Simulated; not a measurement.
An input:

Input:
```yaml
crystal:
  lattice:
    - [0.0, 1.739375782, 1.739375782]
    - [1.739375782, 0.0, 1.739375782]
    - [1.739375782, 1.739375782, 0.0]
  atoms:
    - { symbol: Ni, position: [0.0, 0.0, 0.0], spin: 0.8 }
kpoints:
  mp_grid: { grid: [20, 20, 20] }
  band_path:
    path:
      - [[0.0, 0.0, 0.0], [0.5, 0.0, 0.5], [0.625, 0.25, 0.625]]  # Γ-X-U
      - [[0.375, 0.375, 0.75], [0.0, 0.0, 0.0], [0.5, 0.5, 0.5], [0.5, 0.25, 0.75], [0.5, 0.0, 0.5]]  # K-Γ-L-W-X
    npoints: 18
hamiltonian:
  xc: r2scan
  pseudopotentials: { kind: paw }
magnetization: { spin_polarized: true }
scf:
  n_extra_bands: 9
  convergence: { dr2_threshold: 0.0000000001 }
  occupations: { method: gaussian, width: 0.1 }
checkpoint: { write: metal.run }
output:
  forces: true
  stress: true
  eigenvalues: true
  cutoff_correction: 700 eV
  dos:
    e_range: [-15.0, 12.0]
    de: 0.05
    nscf_kmesh: { grid: [31, 31, 31] }
    projected: { site_lists: { cell: [Ni] } }
```

Q: How many symmetry operations and irreducible k-points will the run report?

A: 48 operations, 256 of 8000 k-points.

Q: With a cutoff of 500 eV, how many plane waves at Γ?

A: 283.

It took very roughly 60 core-seconds on shared server cores.

Space group Fm-3m (fcc (Cu type)). Symmetry was held in the r²SCAN relaxation. Magnetic state: ferromagnetic, chosen from 3 collinear starts compared on coarse meshes (ties went to the first, and starts can fall back to one state), not a proven ground state. Textbook magnetic order: ferromagnetic. Other orbital occupations within this spin state were not tried.

Potentials: the later of the program's two PAW sets.

The program is a plane-wave DFT code.
